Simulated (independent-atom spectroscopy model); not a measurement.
# X-ray reflectivity of Al / La₂O₃ / SnO₂ / Pt / Si

Model calculation of the specular X-ray reflectivity by Parratt recursion with Névot-Croce roughness and Henke factors; no beam divergence or background; θ is the grazing angle of incidence, not 2θ. Photon energy 8047.8 eV; layers from the top.

| layer | density (g/cm³) | thickness (nm) | roughness of its top (nm) |
| --- | --- | --- | --- |
| Al | 2.36 | 13.4 | 0.29 |
| La₂O₃ | 6.31 | 1.68 | 0.47 |
| SnO₂ | 6.59 | 25.2 | 0.35 |
| Pt | 19.08 | 3.84 | 0.35 |
| Si | 2.33 | substrate | 0.23 |

(θ (°), log₁₀ R): (0.070, -0.01), (0.090, -0.01), (0.110, -0.01), (0.130, -0.01), (0.150, -0.02), (0.170, -0.02), (0.190, -0.03), (0.210, -0.03), (0.230, -0.05), (0.250, -0.08), (0.270, -0.13), (0.290, -0.23), (0.310, -0.34), (0.330, -0.39), (0.350, -0.47), (0.370, -0.96), (0.390, -0.82), (0.410, -0.60), (0.430, -0.95), (0.450, -1.76), (0.470, -0.97), (0.490, -0.83), (0.510, -0.95), (0.530, -1.07), (0.550, -1.11), (0.570, -1.18), (0.590, -1.20), (0.610, -1.08), (0.630, -1.02), (0.650, -1.11), (0.670, -1.37), (0.690, -1.54), (0.710, -1.36), (0.730, -1.24), (0.750, -1.29), (0.770, -1.49), (0.790, -1.67), (0.810, -1.67), (0.830, -1.64), (0.850, -1.70), (0.870, -1.79), (0.890, -1.81), (0.910, -1.82), (0.930, -1.94), (0.950, -2.19), (0.970, -2.37), (0.990, -2.23), (1.010, -2.11), (1.030, -2.18), (1.050, -2.47), (1.070, -2.92), (1.090, -2.94), (1.110, -2.74), (1.130, -2.77), (1.150, -3.01), (1.170, -3.34), (1.190, -3.44), (1.210, -3.52), (1.230, -4.02), (1.250, -4.45)

The reflectivity stays below one half from 0.31° on. Away from its ends the grid shows 7 minima deeper than 0.02 in log₁₀ R, and log₁₀ R is -4.5 at 1.25°.
